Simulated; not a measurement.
AlRu, first-principles data

AlRu:
```cif
data_AlRu
_chemical_formula_sum 'Ru1 Al1'
_space_group_name_H-M_alt 'P 1'
_space_group_IT_number 1
_cell_length_a 3.49120
_cell_length_b 3.49120
_cell_length_c 3.49120
_cell_angle_alpha 60.000
_cell_angle_beta 60.000
_cell_angle_gamma 60.000
loop_
_space_group_symop_operation_xyz
  'x, y, z'
loop_
_atom_site_label
_atom_site_type_symbol
_atom_site_fract_x
_atom_site_fract_y
_atom_site_fract_z
_atom_site_occupancy
Ru1 Ru 0.00000 0.00000 0.00000 1
Al1 Al 0.50000 0.50000 0.50000 1
```

Space group Fm-3m (No. 225), rock salt; conventional cell a = b = c = 4.937 Å, α = β = γ = 90.00°.

Method: r²SCAN (plane waves, PAW). Geometry: relaxed at this level of theory. Other levels are named where they apply.

Cell and energy:

- Volume per atom: 15.04 Å³
- Density: 7.07 g/cm³
- Formation energy from the elements (no fitted shifts): 0.16 eV/atom

Electronic structure:

* **Electronic character**: metallic (no gap)
* **Density of states at the Fermi level**: 1.0 states/eV per atom (mean over ±0.08 eV)
* **Gap with spin–orbit coupling**: none (metallic)

Mechanics:

- Bulk modulus (Birch–Murnaghan fit): 155 GPa
- Pressure derivative B′: 4.3
- Elastic constants (relaxed ions, GPa): C11 = 337, C12 = 64.1, C44 = -80.5
- Mechanical stability: unstable (C has a negative eigenvalue)

Charges:

- Bader charges: Ru -1.68, Al +1.68 e

The start of the workflow was typed in or built on a structure type; neither database checked (COD, Materials Project) lists it. COD files the formula under space group No. 221, so this cell is another polymorph or a model. Its standing as an ambient phase is unchecked. Symmetry was held in the r²SCAN relaxation. No spin polarisation was allowed. Its formation energy is positive at this level, so it is unstable against the elements, and with its negative C44 it is not even metastable: a shear lowers its energy. As this level gives no gap, shear constants depend on the k-mesh and smearing (Fermi–Dirac, 0.1 eV here). The references are the lowest solids computed at this level, not always the standard phases. Spin–orbit coupling is left out wherever it is not named.

Potentials: the earlier of the program's two PAW sets. The files were generated under PBE; for other functionals the program regenerates the frozen cores, and for LDA and PBEsol the local potential too.
